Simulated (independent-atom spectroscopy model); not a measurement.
**PrCo₅: ion backscattering**

Material: PrCo₅, density 8.339 g/cm³ (from a cell in the Crystallography Open Database). Calculated for a thin film: kinematic factor at the mean atomic weight, Rutherford cross section in the laboratory frame with L'Ecuyer screening, area = atoms × cross section. Energy loss, isotope splitting and nuclear resonances are left out, resolution is ideal, and atoms about as light as the ion give no peak.

Conditions: 2 MeV ⁴He ions, scattering angle 160°.

```csv
energy (keV),assignment,relative intensity,kinematic factor,cross section (b/sr)
1536,Co,100.0,0.7681,0.991
1791,Pr,95.5,0.8956,4.73
```

Question: How do the shares of the listed intensity compare with the atomic fractions?

Answer: Co: 51.2 % of the intensity, 83.3 % of the atoms; Pr: 48.8 % of the intensity, 16.7 % of the atoms. The Rutherford cross section grows roughly as Z².
